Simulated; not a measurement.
Input:

Input:
```yaml
crystal:
  lattice:
    - [3.4463376498, -2.4463255412, 0.0]
    - [3.4463376498, 2.4463255412, 0.0]
    - [0.0, 0.0, 6.9018670299]
  atoms:
    - { symbol: Ba, position: [0.7499343483, 0.2500656517, 0.25] }
    - { symbol: Ba, position: [0.2500656517, 0.7499343483, 0.75] }
kpoints:
  mp_grid: { grid: [10, 10, 6] }
hamiltonian:
  xc: pbesol
  pseudopotentials: { paw: { folder: ./paw }, kind: paw }
scf:
  occupations: { method: fermi_dirac, width: 0.1 }
phonons:
  method: dfpt
  response_accuracy: low
  eigenvectors: true
  rigid_motions: translations
```

Output (shortened):

```
Pseudopotential: Ba, paw, valence charge 10
Functional definition: PBEsol
Crystal: 2 atoms, lattice volume = 116.377 Å³
Basis set: ecut = 420 eV, 2289 PW (Γ), exchange–correlation on 60×60×96 points (8 copies of the dense FFT grid, shifted against one another)
Bands: 14, of which v1, the nominal top of the filled ones, is band 10 counted from 1 (9 counted from 0)
Symmetry: 8 space group operations
k-points: 124 of 600 (irreducible under 4 space group operations, time reversal used)
SCF iter   1: F=—  HF=-11725.549822 eV  |F-HF|=—  |Δ(HF+E_count)|=         —  Δρ=4.99e-3  dr2=2.13e-2  ethr=3.10e-3  ⟨swp⟩=7.2  Hψ=23883  notcnv=0  defer=4
automatic band count: the SCF goes on with 18 bands, as 14 were too few: the levels above may hold too much charge
preconditioner: auto → Kerker (q_TF=auto, 2.034 Å⁻¹)
SCF iter   2: F=—  HF=-11725.552659 eV  |F-HF|=—  |Δ(HF+E_count)|=   2.84e-3  Δρ=2.96e-3  dr2=8.49e-3  ethr=1.06e-4  ⟨swp⟩=1.0  Hψ=3224  notcnv=0  defer=4
SCF iter   3: F=—  HF=-11725.555682 eV  |F-HF|=—  |Δ(HF+E_count)|=   3.02e-3  Δρ=4.72e-4  dr2=3.03e-4  ethr=4.24e-5  ⟨swp⟩=2.8  Hψ=3527  notcnv=0  defer=4
SCF iter   4: F=—  HF=-11725.555745 eV  |F-HF|=—  |Δ(HF+E_count)|=   6.23e-5  Δρ=1.49e-4  dr2=2.79e-5  ethr=1.52e-6  ⟨swp⟩=2.3  Hψ=3333  notcnv=0  defer=4
SCF iter   5: F=—  HF=-11725.555737 eV  |F-HF|=—  |Δ(HF+E_count)|=   8.17e-6  Δρ=2.88e-5  dr2=1.61e-6  ethr=1.40e-7  ⟨swp⟩=2.4  Hψ=3568  notcnv=0  defer=4
SCF iter   6: F=—  HF=-11725.555737 eV  |F-HF|=—  |Δ(HF+E_count)|=   2.21e-7  Δρ=7.45e-6  dr2=1.49e-7  ethr=8.03e-9  ⟨swp⟩=2.4  Hψ=3439  notcnv=0  defer=4
SCF iter   7: F=—  HF=-11725.555737 eV  |F-HF|=—  |Δ(HF+E_count)|=   4.18e-8  Δρ=9.17e-7  dr2=1.24e-9  ethr=7.47e-10  ⟨swp⟩=2.2  Hψ=3244  notcnv=0  defer=4
SCF iter   8: F=—  HF=-11725.555737 eV  |F-HF|=—  |Δ(HF+E_count)|=  1.36e-10  Δρ=1.32e-7  dr2=1.40e-11  ethr=6.22e-12  ⟨swp⟩=2.0  Hψ=3603  notcnv=0  defer=4
SCF iter   9: F=-11725.555737 eV  HF=-11725.555737 eV  |F-HF|=1.82e-12  |Δ(HF+E_count)|=  1.46e-11  Δρ=1.76e-8  dr2=3.38e-13  ethr=1.00e-12  ⟨swp⟩=6.1  Hψ=9362  notcnv=0
SCF 1 converged in 9 iterations: F = -11725.555737 eV  dr2 = 3.38e-13
DFPT response loops at Γ: preconditioner auto → Kerker (q_TF=auto, 2.034 Å⁻¹) (partly filled bands, converged f_vac=0.000) …
phonon interpolation: 4 periodic images of 2 blocks of the force constants (a block to an ordered pair of atoms and a translation) lie up to 7.43e-4 Å farther …
SCF converged after 9 iterations
Free energy (F): -11725.555737 eV
Harris-Foulkes:  -11725.555737 eV  (|F-HF|=1.82e-12)
Internal energy: -11725.470199 eV  (E = F + TS)
E sigma→0 (E₀):  -11725.512968 eV
Entropy (-TS):   -0.085538 eV (-42.769 meV/atom)
Fermi energy:    6.355987 eV
--- Per-component energies (eV) ---
  E_band       = -156.774131
  E_kinetic    = 315.059870
  E_local      = -769.478030  (includes V_loc(G=0)·N_el)
  E_nonlocal   = 189.043492
  E_hartree    = 223.041876
  E_xc         = -389.397635
  E_vxc        = -251.598363  (∫ρ·V_xc dr)
  E_paw        = -10220.699286  (= ΣΔE_a)
  E_vpaw       = -85.884834  (= ΣTr[D̂ρ^β])
  E_aug_tail   = -0.000006  (compensation charges beyond the density's cutoff)
  E_ewald      = -1073.343353
  E_core_change = 0.302875  (= ΣΔE_core)
  E_smearing   = -0.085538  (= −TS)
  E_closure    = 0.000000  (closes the sum)
  Σ components = -11725.555737   (vs F -11725.555737, Δ=0.00e0)
  [band-id]    e_kinetic+e_local+e_nonlocal+2·e_hartree+e_vxc+e_vpaw+e_augmentation_tail = -156.774120   (vs E_band -156.774131, Δ=1.11e-5)
--- Band table (eV; the first three rows and the last of 124) ---
  k-point 0: bands = ["-22.3717", "-22.3102", "-7.8401", "-7.4324", "-7.2483", "-7.2425", "-7.2422", "-7.2416", "3.5527", "5.3975", "7.0040", "7.8443", "8.2465", "8.2574", "8.2728", "9.7900", "9.8166", "9.8209"]
  k-point 1: bands = ["-22.3676", "-22.3143", "-7.8032", "-7.4201", "-7.2863", "-7.2554", "-7.2478", "-7.2420", "3.6964", "5.3564", "7.0633", "7.6352", "8.1202", "8.1958", "8.3947", "9.5796", "9.7515", "9.8504"]
  k-point 2: bands = ["-22.3564", "-22.3257", "-7.7005", "-7.4026", "-7.3861", "-7.2910", "-7.2466", "-7.2432", "4.0947", "5.1289", "7.2361", "7.3985", "7.8272", "7.8996", "8.7983", "9.4024", "9.7021", "9.7490"]
  k-point 123: bands = ["-22.2874", "-22.2874", "-7.7498", "-7.7498", "-7.5477", "-7.5477", "-7.4567", "-7.4567", "6.0781", "6.0781", "6.5490", "6.5490", "8.1994", "8.1994", "8.2913", "8.2913", "10.8984", "10.8984"]
--- Phonons (Γ-DFPT): 3 representative perturbations + reference, on 124 of 600 k-points (Σ response iterations 7) ---
  ASR residual: 2.395e-4 → 0.000e0 eV/Å²; symmetrization residual: 2.319e-14 eV/Å²
  ASR residual per site (eV/Å²): 2.39e-4 2.39e-4
  Γ frequencies (cm⁻¹): 0.00 0.00 0.00 23.91 51.39 78.51
  non-analytic LO–TO correction: not included (Born effective charges unavailable; polar crystals: no LO–TO splitting at Γ)
```

Cost: very roughly 120 core-seconds on shared cores.

Space group I4/mmm (nearly bcc (W type)). The cell lies within 0.08 Å of space group Im-3m (bcc (W type)), so the lower symmetry may be a remainder of the relaxation. Symmetry was held in the PBEsol relaxation; of distortions, only those at the zone centre were tested. As this level gives no gap, phonon frequencies hold no LO–TO term and depend on the k-mesh and smearing (Fermi–Dirac, 0.1 eV here). Point labels and valley counts follow the cell and symmetry of the run, lower than the named group. Scalar-relativistic: spin–orbit coupling is off unless named, which matters more the heavier the elements.

Potentials: the earlier of the program's two PAW sets. The files were generated under PBE; for other functionals the program regenerates the frozen cores, and for LDA and PBEsol the local potential too.

The program is a plane-wave DFT code.
